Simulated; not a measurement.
WN₂:
```xyz
6
Lattice="-2.9928 2.9928 4.2332 2.9928 -2.9928 4.2332 2.9928 2.9928 -4.2332" Properties=species:S:1:pos:R:3 pbc="T T T"
W      0.0000     0.0000     4.2332
W      2.9928     0.0000     2.1166
N     -0.0034     1.4964     5.2915
N      1.4964     0.0034     3.1749
N      2.9962     1.4964     1.0583
N      1.4964     2.9895    -1.0583
```

Relaxed with LDA. Special points in fractions of this cell's reciprocal vectors: Γ (0.000, 0.000, 0.000); X (0.000, 0.000, 0.500); P (0.250, 0.250, 0.250); N (0.000, 0.500, 0.000); M (0.500, 0.500, -0.500); S (0.375, 0.625, -0.375); S0 (-0.375, 0.375, 0.375); R (-0.250, 0.250, 0.500); G (0.500, 0.500, -0.250).

Problem. List the band energies nearest the valence-band maximum at these points for DFT-LDA with PAW potentials.

Solution. In eV from the valence-band maximum; about four levels below and three above (degenerate sets whole), none deeper than 8.9 eV; points with the same levels are listed once.

| k | below | above |
|---|---|---|
| Γ | -1.53 -1.53 -1.53 -0.01 -0.01 -0.01 | 0.71 0.71 2.62 2.62 2.62 |
| X | -2.41 -2.41 -0.49 -0.49 | 2.47 2.47 4.71 4.71 |
| P | -1.84 -1.84 -0.98 -0.98 | 3.05 3.05 4.02 4.02 |
| N | -2.52 -0.89 -0.89 0.00 | 1.65 1.65 4.62 |
| S | -2.05 -1.86 -1.17 -0.49 | 2.32 3.45 3.96 |

Space group Fd-3m. The workflow started from a Materials Project entry (that database holds measured and hypothetical structures alike); the Crystallography Open Database copy checked does not list it. Whether it is the stable phase at ambient conditions was not checked. The cell was relaxed with LDA under the symmetry of its start; its stability against distortions is not shown here. The run is not spin-polarised. Point labels and valley counts follow the cell and symmetry of the run, lower than the named group. Scalar-relativistic: spin–orbit coupling is off unless named, which matters more the heavier the elements.

Potentials: the later of the program's two PAW sets.
